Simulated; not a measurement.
## BaCl2O8: field gradients at two levels of theory

Cell: a structure deposited in the COD, ions relaxed with PBE at fixed cell.

Space group Fddd:1 (No. 70); a = 7.2857, b = 11.6880, c = 14.3040 Å.

```csv
site,Wyckoff,site symmetry,x,y,z
Ba,8b,222,0.5000,0.5000,0.5000
Cl,16f,.2.,0.5000,0.8036,0.5000
O7,32h,1,0.4632,0.7275,0.4195
O15,32h,1,0.8419,0.3740,0.5194
```

One atom of each set is listed; the run and its k-mesh use a cell of 22 atoms with edges of 9.24, 8.03, 6.89 Å.

First run. Computed with an electronic-structure code: DFT, PBE, plane waves and PAW, scalar-relativistic, 420 eV cutoff, Γ-centred 4×4×4 k-points, Fermi–Dirac smearing 0.02 eV.

```json
{"site": "Ba", "V_zz (10²¹ V/m²)": "-1.29", "η": "0.46"}
{"site": "Cl", "V_zz (10²¹ V/m²)": "-1.04", "η": "0.07"}
{"site": "O7", "V_zz (10²¹ V/m²)": "19.91", "η": "0.10"}
{"site": "O15", "V_zz (10²¹ V/m²)": "19.12", "η": "0.06"}
```

Second run. The same atoms and settings, except that spin–orbit coupling is included (fully relativistic PAW files).

(1) Given the first result, estimate the second.

Results:

(1) 

| site | V_zz | η | change of V_zz |
| --- | --- | --- | --- |
| Ba | -1.30 | 0.47 | -0.01 |
| Cl | -1.04 | 0.07 | 0.00 |
| O7 | 19.91 | 0.10 | 0.00 |
| O15 | 19.12 | 0.06 | 0.00 |

No V_zz moves by more than 0.01.

Run times: of two timed runs behind this (inputs of 22 atoms), the shorter took 3.5 min of wall time and the longer 6.8 min, on 2 threads of Intel Xeon at 2.5 GHz (Skylake/Cascade Lake). Launch command: `dft run input.yaml --threads 2 --pin off --max-ram 5120MiB --backend cpu --events-out ev --progress --plain --runs-dir out`. The hosts were shared with other jobs. The program was a development build.
